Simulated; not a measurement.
**Field gradients against strain in TlF**

```xyz
2
Lattice="-1.8855 1.8855 3.0575 1.8855 -1.8855 3.0575 1.8855 1.8855 -3.0575" Properties=species:S:1:pos:R:3 pbc="T T T"
Tl    0.0000    0.0000    0.0000
F     0.0000    0.0000    3.0575
```

Atoms are numbered in the order listed.

The cell is COD entry 1542071, as deposited and not checked against the literature; nothing was relaxed.

Computed with DFT, LDA, all-electron PAW with datasets made for the crystal, scalar-relativistic.

Numerical set-up: a Γ-centred 10×10×10 k mesh, Fermi–Dirac smearing of 0.02 eV, cutoff 260 eV (chosen by the program for this cell), no spin polarisation.

The strain is applied along the Cartesian axes of the cell as listed (the other components stay zero). Fractional coordinates are held (clamped ions).

The columns are Cartesian components of the electric field gradient at the nuclei, in 10²¹ V/m².

Spin–orbit coupling is left out, which moves gradients at and beside heavy atoms by some per cent and at worst by a factor of two.

Only quantities that a quadratic follows smoothly over the whole series are listed; rougher ones are left out.

```csv
εzz,Vzz at Tl1
-0.0200,13.94
0.0000,15.64
0.0100,16.41
0.0200,17.13
```

Q: Fit the series and give the gradient–strain slopes.

A: Least-squares fits y = p0 + p1 x + p2 x² to the rows give Vzz at Tl1: p1 = 79.7, p2 = -260. The slopes p1 are in 10²¹ V/m² per unit strain, for clamped ions.

Q: One run, at εzz = -0.0100, is withheld. Predict its row.

A: The fits give 14.82; the run gave 14.82.

Timing: 5 timed runs behind this (inputs of 2 atoms) needed 10 to 15 s of wall time each (median 10 s), on one thread of Arm Neoverse V2 or Intel Xeon Platinum 8488C (Sapphire Rapids). Launch command: `dft run input.yaml --threads 1 --pin off --max-ram 3072MiB --backend cpu --events-out ev --progress --plain --runs-dir out`. The hosts were shared with other jobs. The program was a development build.
